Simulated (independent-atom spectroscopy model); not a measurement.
**NiO: X-ray fluorescence**

Material: NiO, density 6.67 g/cm³ (nominal value). Simulated primary fluorescence of a thick homogeneous sample (Sherman equation, xraylib cascade cross sections); no secondary enhancement or detector response. Only a fixed set of main lines is modelled (Kα, Kβ; from Sc Lℓ, Lη, Lα, Lβ1-4,6,15, Lγ1-3; from Gd Mα and Mβ, which are rough), and Siegbahn partners within 80 eV are merged at their weighted mean. Lines under 1 keV or 0.3 % are left out.

Conditions: 40 keV photons, incidence 30°, take-off 60° from the surface.

```csv
energy (keV),assignment,relative intensity,depth (μm)
7.472,"Ni Kα1,2",100.0,23
8.265,"Ni Kβ1,3",17.3,29
```

The depth is the 1/e sampling depth of each line in this geometry.

No peak is listed for O: its lines are not excited, lie outside the range or fall under the cut.
